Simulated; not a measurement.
A starting guess for MgF2:

```xyz
6
Lattice="4.6213 0.0000 0.0000 0.0000 4.6213 0.0000 0.0000 0.0000 3.0159" Properties=species:S:1:pos:R:3 pbc="T T T"
Mg     0.0000     0.0000     0.0000
Mg     2.3106     2.3106     1.5079
F      1.3993     1.3993     0.0000
F      0.9113     3.7100     1.5079
F      3.2220     3.2220     0.0000
F      3.7100     0.9113     1.5079
```

### Question
What pressure and largest force component does plane-wave PAW PBEsol find here?

### Answer
2.5 GPa and 0.01 eV/Å.

### Question
Cell and atoms are relaxed under the start's symmetry. What changes?

### Answer
The volume grows by 2.3 %; the space group stays P4_2/mnm. Structure at the end of this first relaxation, on a 5×5×8 k-mesh:
```xyz
6
Lattice="4.6386 0.0000 0.0000 0.0000 4.6386 0.0000 0.0000 0.0000 3.0618" Properties=species:S:1:pos:R:3 pbc="T T T"
Mg     0.0000     0.0000     0.0000
Mg     2.3193     2.3193     1.5309
F      1.4073     1.4073     0.0000
F      0.9120     3.7266     1.5309
F      3.2313     3.2313     0.0000
F      3.7266     0.9120     1.5309
```

Symmetry was held in the PBEsol relaxation.

Potentials: the later of the program's two PAW sets.
